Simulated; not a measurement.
ZrO₂:
```cif
data_O8Zr4
_chemical_formula_sum 'Zr4 O8'
_space_group_name_H-M_alt 'P21/c'
_space_group_IT_number 14
_space_group_name_Hall '-P 2ybc'
_cell_length_a 5.08535
_cell_length_b 5.18096
_cell_length_c 5.24113
_cell_angle_alpha 90.000
_cell_angle_beta 99.526
_cell_angle_gamma 90.000
loop_
_atom_site_label
_atom_site_type_symbol
_atom_site_symmetry_multiplicity
_atom_site_Wyckoff_symbol
_atom_site_fract_x
_atom_site_fract_y
_atom_site_fract_z
_atom_site_occupancy
Zr1 Zr 4 e 0.27773 0.04254 0.20930 1
O1 O 4 e 0.07252 0.34128 0.33723 1
O2 O 4 e 0.55232 0.25811 0.01854 1
```

Relaxed at zero pressure with LDA in a plane-wave PAW code.

### Question
The volume is lowered by 3 % and shape and atoms relax at that volume. What pressure results, and how do the axes share the change?

### Answer
4.5 GPa; a -1.3 %, b 0.1 %, c -2.0 %; the energy rises by 5 meV/atom.

### Question
The gap sampled on the k-mesh is 3.60 eV before. And after?

### Answer
3.85 eV.

### Question
Give the new structure.

### Answer

Space group P2₁/c (No. 14); a = 5.0175 Å, b = 5.1846 Å, c = 5.1363 Å, α = 90.00°, β = 98.64°, γ = 90.00°

```
atom  site  symmetry       x       y       z
----  ----  --------  ------  ------  ------
Zr      4e         1  0.2777  0.0407  0.2107
O       4e         1  0.0836  0.3613  0.3202
O       4e         1  0.5548  0.2601  0.0146
```

The phase is kept; no other phase was compared at this pressure.

Space group P2_1/c. The cell was relaxed with LDA under the symmetry of its start. No spin polarisation was allowed. Scalar-relativistic: spin–orbit coupling is off unless named, which matters more the heavier the elements.

Potentials: the later of the program's two PAW sets.
